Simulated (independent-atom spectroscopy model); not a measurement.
**X-ray reflectivity of La₂O₃ / LiF / GaN**

Calculated: specular X-ray reflectivity by Parratt recursion with Névot-Croce roughness and Henke factors; no beam divergence or background; θ is the grazing angle of incidence, not 2θ. Photon energy 8047.8 eV; layers from the top.

```csv
layer,density (g/cm³),thickness (nm),roughness of its top (nm)
La₂O₃,6.06,44.5,0.17
LiF,2.49,24.1,0.55
GaN,6.15,substrate,0.76
```

(θ (°), log₁₀ R): (0.060, -0.02), (0.070, -0.03), (0.080, -0.03), (0.090, -0.04), (0.100, -0.04), (0.110, -0.04), (0.120, -0.05), (0.130, -0.05), (0.140, -0.06), (0.150, -0.06), (0.160, -0.07), (0.170, -0.08), (0.180, -0.08), (0.190, -0.09), (0.200, -0.10), (0.210, -0.10), (0.220, -0.11), (0.230, -0.12), (0.240, -0.13), (0.250, -0.15), (0.260, -0.16), (0.270, -0.18), (0.280, -0.20), (0.290, -0.23), (0.300, -0.27), (0.310, -0.32), (0.320, -0.39), (0.330, -0.50), (0.340, -0.60), (0.350, -0.68), (0.360, -0.79), (0.370, -0.97), (0.380, -1.05), (0.390, -1.04), (0.400, -1.10), (0.410, -1.23), (0.420, -1.30), (0.430, -1.32), (0.440, -1.42), (0.450, -1.60)

The reflectivity stays below one half from 0.31° on. Away from its ends the grid shows no minima deeper than 0.02 in log₁₀ R, and log₁₀ R is -1.6 at 0.45°.
